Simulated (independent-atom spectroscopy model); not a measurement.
# X-ray reflectivity of InSb / SrTiO₃

Model calculation of the specular X-ray reflectivity by Parratt recursion with Névot-Croce roughness and Henke factors; no beam divergence or background; θ is the grazing angle of incidence, not 2θ. Photon energy 8047.8 eV; layers from the top.

| layer | density (g/cm³) | thickness (nm) | roughness of its top (nm) |
| --- | --- | --- | --- |
| InSb | 5.52 | 17.9 | 0.91 |
| SrTiO₃ | 5.12 | substrate | 0.79 |

```csv
θ (°),log₁₀ R
0.1,-0.03
0.15,-0.05
0.2,-0.08
0.25,-0.12
0.3,-0.27
0.35,-0.84
0.4,-1.34
0.45,-1.72
0.5,-1.92
0.55,-2.15
0.6,-2.44
0.65,-2.67
0.7,-2.80
0.75,-2.95
0.8,-3.18
0.85,-3.42
0.9,-3.55
0.95,-3.65
1,-3.82
1.05,-4.05
1.1,-4.25
1.15,-4.35
1.2,-4.45
1.25,-4.64
1.3,-4.89
1.35,-5.07
1.4,-5.15
1.45,-5.26
1.5,-5.48
1.55,-5.74
1.6,-5.90
1.65,-5.97
1.7,-6.11
1.75,-6.36
1.8,-6.64
1.85,-6.79
1.9,-6.84
1.95,-7.00
2,-7.29
2.05,-7.60
2.1,-7.72
2.15,-7.77
2.2,-7.95
2.25,-8.29
2.3,-8.64
2.35,-8.71
2.4,-8.75
2.45,-8.97
```

The reflectivity stays below one half from 0.35° on. Away from its ends the grid shows no minima deeper than 0.02 in log₁₀ R, and log₁₀ R is -9.0 at 2.45°.
